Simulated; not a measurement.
La₂SeO₂ in space group P-3m1 (No. 164; La on 2d, O on 2d, Se on 1a), the unnamed program at the PBE level (PAW). The conduction-band minimum lies at Γ, with 1 equivalent valley. Second derivatives d²E/dk² of the lowest band at one valley (eV·Å²), along Cartesian directions:

```tsv
direction	d²E/dk²
[100]	8.480
[010]	8.480
[001]	7.875
[110]	8.480
[101]	8.176
[011]	8.175
```

### Question
Find the principal effective masses, the density-of-states mass and the conductivity mass.

### Answer
Off-diagonal terms follow from H_xy = H[110] − (H_xx + H_yy)/2, and m*/mₑ = 7.620 eV·Å² over each eigenvalue: 0.90, 0.90, 0.97. One valley's DOS mass (m₁m₂m₃)^(1/3) = 0.92, conductivity mass 3/(Σ 1/mᵢ) = 0.92 mₑ.

### Question
What effective density of states Nc follows at 300 K for parabolic valleys?

### Answer
Nc = 2.509e19 × 1 × (0.92)^(3/2) ≈ 2.2e19 cm⁻³.

The workflow started from an entry of the Crystallography Open Database (COD). Its standing as an ambient phase is unchecked. The cell was relaxed with PBE under the symmetry of its start; its stability against distortions is not shown here. Scalar-relativistic: spin–orbit coupling is off unless named, which matters more the heavier the elements.

Potentials: the later of the program's two PAW sets.

Edges and masses are those of Kohn–Sham bands, whose gap is no quasiparticle gap.
